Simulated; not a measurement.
ThGe (Fm-3m): lattice vibrations

```yaml
crystal:
  lattice:
    - [0.00000, 3.02300, 3.02300]
    - [3.02300, 0.00000, 3.02300]
    - [3.02300, 3.02300, 0.00000]
  atoms:
    - { symbol: Th, position: [0.50000, 0.50000, 0.50000] }
    - { symbol: Ge, position: [0.00000, 0.00000, 0.00000] }
```

The conventional cell has a = 6.046 Å, b = 6.046 Å, c = 6.046 Å, α = 90.00°, β = 90.00°, γ = 90.00°. Th (atom 1) is surrounded by 6 Ge at 3.02 Å. Ge (atom 2) is surrounded by 6 Th at 3.02 Å.

Computed, not measured; unless marked otherwise by PBEsol, all-electron LAPW, scalar-relativistic. k mesh 10×10×10, Fermi-Dirac smearing of 0.100 eV, basis error target 1 meV/atom. The lattice is the database's; the atoms were relaxed by PAW.

Atoms are displaced by 0.01 Å in the smallest supercells that hold the wave vectors of a 2×2×2 mesh. Negative values stand for unstable modes.

What are the phonon energies at the solved wave vectors, in cm⁻¹?

| q | point | modes (cm⁻¹) |
| --- | --- | --- |
| 0.000 0.000 0.000 | Gamma | 155.4 (×3) |
| 0.500 0.000 0.000 | L | 91.3 (×2), 124.3, 152.6 (×2), 177.1 |
| 0.500 0.500 0.000 | X | 65.1 (×2), 79.8, 159.1 (×2), 166.6 |

Is the structure dynamically stable at these wave vectors?

Yes, no mode is unstable there; wave vectors off this mesh aren't tested.

How do the optical zone-centre modes decompose, and which are active?

Point group m-3m: Γ_opt = T1u.

```json
{"label": "T1u", "cm⁻¹": "155.4", "activity": "IR", "mostly": "Ge (76 %)"}
```

In a metal the activity is that of symmetry alone; free carriers screen the infrared modes.

How well do frozen-core PAW files reproduce these all-electron values?

With a cutoff of 420 eV and displacements of 0.0025 Å, the r.m.s. difference over the modes is 0.1 cm⁻¹; the largest difference is 155.2 (PAW) against 155.4 cm⁻¹ (LAPW).

The cell is scaled evenly to 53.594 and 56.909 Å³ (from 55.252), with free atoms relaxed and the shape held. What are the mode Grüneisen parameters γ = −d ln ω/d ln V?

For the highest mode, 183.3 cm⁻¹ in the small cell and 171.1 in the large one give γ ≈ 1.15. From the change of the dynamical matrix on each mode:

| point | cm⁻¹ | γ |
| --- | --- | --- |
| Gamma | 155.4 | 1.97 |
| L | 91.3 | 2.09 |
| L | 124.3 | 1.44 |
| L | 152.6 | 1.60 |
| L | 177.1 | 1.15 |
| X | 65.1 | 0.03 |
| X | 79.8 | 0.23 |
| X | 159.1 | 2.06 |
| X | 166.6 | 1.93 |

Weighted by the modes' heat capacities at 300 K, the mean on this mesh is 1.44; it moves with the q mesh, and a coarse one overweights the zone boundary.

Limits of these numbers: responses of metals move with mesh and smearing; no spin-orbit coupling on heavy atoms; the frozen-core PAW files of the compared runs were fitted under PBE, their cores solved anew for this functional.

Cost: of two of the runs behind this (PBEsol phonon), the shorter took 4.8 min of wall time and the longer 27 min, on one thread of Arm Neoverse V1. Launch command: `dft run input.yaml --threads 1 --pin off --max-ram 3072MiB --backend cpu --events-out ev --progress --plain --runs-dir out`. The hosts were shared, so the times are rough. The program was a development build.
